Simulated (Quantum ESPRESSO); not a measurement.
pw.x input (Quantum ESPRESSO 7.5; PBE, PseudoDojo standard norm-conserving files, scalar-relativistic):

```
&CONTROL
  calculation = 'scf'
  pseudo_dir = './pseudo'
  outdir = './out'
  tprnfor = .true.
  tstress = .true.
/
&SYSTEM
  ibrav = 0
  nat = 4
  ntyp = 3
  ecutwfc = 86.0
  ecutrho = 344.0
  occupations = 'smearing'
  smearing = 'fd'
  degauss = 0.002
  nbnd = 37
/
&ELECTRONS
  conv_thr = 4e-10
/
ATOMIC_SPECIES
S 32.0600 S.upf
Zn 65.3800 Zn.upf
Se 78.9710 Se.upf
CELL_PARAMETERS angstrom
  1.942190771763   1.121324364895   6.346648346000
 -1.942190771763   1.121324364895   6.346648346000
 -0.000000000000  -2.242648729790   6.346648346000
ATOMIC_POSITIONS crystal
S   0.125476287300   0.125476287300   0.125476287300
Zn   0.003880078600   0.003880078600   0.003880078600
Zn   0.496257105500   0.496257105500   0.496257105500
Se   0.624360528600   0.624360528600   0.624360528600
K_POINTS automatic
8 8 8 0 0 0
```

End of the output:

```

[...]
     the Fermi energy is     9.3707 ev
!    total energy              =   -1100.86689553 Ry
     estimated scf accuracy    <          1.3E-10 Ry
     smearing contrib. (-TS)   =      -0.00000000 Ry
     internal energy E=F+TS    =   -1100.86689553 Ry
     The total energy is F=E-TS. E is the sum of the following terms:
     one-electron contribution =    -853.89584754 Ry
     hartree contribution      =     438.44167184 Ry
     xc contribution           =    -144.70558669 Ry
     ewald contribution        =    -540.70713313 Ry
     convergence has been achieved in  10 iterations
     Forces acting on atoms (cartesian axes, Ry/au):
     atom    1 type  1   force =     0.00000000   -0.00000000    0.00093516
     atom    2 type  2   force =     0.00000000    0.00000000    0.00046172
     atom    3 type  2   force =     0.00000000    0.00000000   -0.00046866
     atom    4 type  3   force =     0.00000000    0.00000000   -0.00092823
     Total force =     0.001473     Total SCF correction =     0.000037
     Computing stress (Cartesian axis) and pressure
          total   stress  (Ry/bohr**3)                   (kbar)     P=       35.78
   0.00024163   0.00000000  -0.00000000           35.55        0.00       -0.00
  -0.00000000   0.00024163   0.00000000           -0.00       35.55        0.00
  -0.00000000  -0.00000000   0.00024650           -0.00       -0.00       36.26
```
In a gapped system the printed Fermi energy is only some level inside the gap.

Spin-orbit coupling is not included.

Geometry relaxed with PBEsol.
